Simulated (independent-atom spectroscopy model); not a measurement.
**Electron backscattering and penetration of Rb₂ScTlCl₆**

Material: Rb₂ScTlCl₆, density 3.057 g/cm³ (from a DFT-relaxed cell). Monte Carlo simulation with 6000 electron tracks, free-atom Dirac elastic cross sections and the Joy-Luo stopping power; no straggling, secondaries or channelling.

Beam tilt 60° from the normal.

```
beam (keV)  backscatter coefficient  mean exit energy / beam energy  depth holding 99 % of tracks (nm)  median deposition depth (nm)  radius holding 90 % of exits (nm)
         2                     0.49                            0.73                                 78                            18                                 48
         5                     0.50                            0.76                                300                            74                                190
        25                     0.53                            0.79                               4100                          1100                               2500
```

Run: 0.93 s of CPU time on 1 thread of Intel(R) Xeon(R) Processor @ 2.60GHz (shared host), peak memory 0.87 GiB.
